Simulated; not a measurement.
The start is a generated cell, NiO placed in the litharge structure type. The structure is fully relaxed (lattice and positions, P = 0) with PBEsol (plane waves to 420 eV, PAW, scalar-relativistic). The first steps use a coarse 7×7×6 k-mesh.

The start:
```
CELL_PARAMETERS angstrom
      3.19593     0.00000     0.00000
      0.00000     3.19593     0.00000
      0.00000     0.00000     4.02714
ATOMIC_POSITIONS crystal
  Ni 0.50000 0.00000 0.23680
  Ni 0.00000 0.50000 0.76320
  O  0.00000 0.00000 0.00000
  O  0.50000 0.50000 0.00000
```
Spin-polarised start, with parallel moments on Ni.

| Quantity | Value |
|---|---|
| Initial pressure | +16 GPa (positive: the cell is compressed) |
| Energy released | 0.49 eV/atom |
| Volume change | -1.3 %, from 10.28 to 10.15 Å³/atom |
| Moments at the end | zero (the starting moments vanished) |
| Optimiser moves | 22 |

It ends as:

Space group P4/nmm, origin choice 1 (No. 129); a = b = 3.683 Å, c = 2.992 Å, α = β = γ = 90.00°

| atom | site | symmetry | x | y | z |
|---|---|---|---|---|---|
| Ni | 2c | 4mm | 0.5000 | 0.0000 | 0.1303 |
| O | 2a | -4m2 | 0.0000 | 0.0000 | 0.0000 |

Final values are on a 13×13×16 k-mesh of the relaxed cell. No spin polarisation in the result: the starting moments vanished. A magnetic state may lie lower. Real NiO is an antiferromagnetic insulator. No Hubbard U is applied. A magnetic insulating state can be missed without it.

The run could not lose the symmetry of its start, so the end can be a saddle point.

The relaxed structure here is a generated cell of NiO: the first start was made by placing the elements on the sites of a structure type, and the end was not matched to a known phase here, so it may be hypothetical. Known forms of NiO include space group No. 225.
